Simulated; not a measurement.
Li3Bi in space group Fm-3m (No. 225; Li on 8c, Li on 4b, Bi on 4a), a = 6.7009 Å, b = 6.7009 Å, c = 6.7009 Å, α = 90.00°, β = 90.00°, γ = 90.00°; the cell used has 4 atoms.

Relaxed with r²SCAN. Independent-particle spectrum: no excitons, no local fields, no scissors shift; 0.1 eV broadening; ε₁ of the summed bands alone.

Problem. Tabulate the dielectric function from the unnamed program at the r²SCAN level (PAW).

Solution. 

```
E (eV)   ε₁ xx  ε₂ xx
------  ------  -----
0.0      10.88   0.00
0.3      10.96   0.00
0.6      11.21   0.00
0.9      11.65   0.00
1.2      12.39   0.00
1.5      13.74   0.06
1.8      15.45   0.95
2.1      17.86   2.13
2.4      20.99   5.54
2.7      22.51  11.15
3.0      23.09  17.10
3.3      23.72  36.12
3.6     -10.03  31.90
3.9     -11.01  17.06
4.2      -8.82  11.68
4.5      -7.32   8.72
4.8      -6.02   6.84
5.1      -4.88   5.71
5.4      -3.99   5.41
5.7      -4.53   5.25
6.0      -4.46   4.08
6.3      -4.09   3.18
6.6      -3.60   2.62
6.9      -3.27   2.15
7.2      -2.89   1.76
7.5      -2.51   1.43
7.8      -2.16   1.23
8.1      -1.90   1.09
8.4      -1.64   0.94
8.7      -1.45   0.85
9.0      -1.26   0.75
9.3      -1.08   0.65
9.6      -0.91   0.58
9.9      -0.75   0.57
10.2     -0.66   0.55
10.5     -0.56   0.50
10.8     -0.47   0.46
11.1     -0.39   0.43
11.4     -0.30   0.38
11.7     -0.21   0.35
12.0     -0.11   0.30
```

Problem. From ε at 3.0 eV (xx: 23.09 + 17.10i), find n, k, the normal reflectivity and the absorption coefficient.

Solution. n = 5.09, k = 1.680, R = 49 %, α = 2kE/ħc = 510000 cm⁻¹.

With all bands, ε∞ without local fields is 11.0.

The first step of the workflow began from a Materials Project structure, measured or hypothetical; the Crystallography Open Database copy checked does not list it. With Li and Bi taken as one species the cell has the higher symmetry Im-3m, so it may be an ordered model of a mixed-site phase. Whether it is the stable phase at ambient conditions was not checked. The cell was relaxed with r²SCAN under the symmetry of its start; its stability against distortions is not shown here. Spin–orbit coupling is left out wherever it is not named.

Potentials: the later of the program's two PAW sets.
